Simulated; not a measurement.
CuCl (zinc blende, space group No. 216), a = b = c = 5.2899 Å, α = β = γ = 90.00°; the cell used has 2 atoms.

Relaxed with PBEsol. Independent-particle spectrum: no excitons, no local fields, no scissors shift; 0.1 eV broadening; ε₁ of the summed bands alone.

**Question.** Tabulate the dielectric function from plane-wave PAW PBEsol.

**Answer.** 

```csv
E (eV),ε₁ xx,ε₂ xx
0.0,5.80,0.00
0.3,5.92,0.00
0.6,6.52,0.66
0.9,5.67,1.19
1.2,5.33,1.08
1.5,5.20,0.99
1.8,5.17,0.94
2.1,5.21,0.92
2.4,5.28,0.93
2.7,5.40,0.98
3.0,5.56,1.07
3.3,5.79,1.28
3.6,5.78,1.82
3.9,5.62,1.66
4.2,6.06,1.66
4.5,6.92,2.61
4.8,5.86,3.47
5.1,5.33,3.62
5.4,5.08,2.60
5.7,6.62,3.91
6.0,6.05,5.09
6.3,3.46,6.62
6.6,3.02,4.63
6.9,3.70,4.19
7.2,3.73,4.96
7.5,3.57,5.15
7.8,2.56,5.41
8.1,2.76,5.33
8.4,2.38,5.13
8.7,2.32,6.48
9.0,0.44,5.91
9.3,0.03,5.20
9.6,-0.32,4.38
9.9,0.51,4.15
10.2,-0.06,4.11
10.5,0.17,3.98
10.8,-0.61,3.58
11.1,0.09,3.45
11.4,-0.94,3.42
11.7,-0.05,2.10
12.0,0.74,3.06
```

**Question.** From ε at 2.5 eV (xx: 5.32 + 0.94i), find n, k, the normal reflectivity and the absorption coefficient.

**Answer.** n = 2.32, k = 0.203, R = 16 %, α = 2kE/ħc = 51000 cm⁻¹.

With all bands, ε∞ without local fields is 5.93. DFPT, with local fields, gives 5.59.

Space group F-43m (zinc blende). The PBEsol relaxation kept the symmetry of its start. No spin polarisation was allowed.

Potentials: the earlier of the program's two PAW sets. The files were generated under PBE; for other functionals the program regenerates the frozen cores, and for LDA and PBEsol the local potential too.
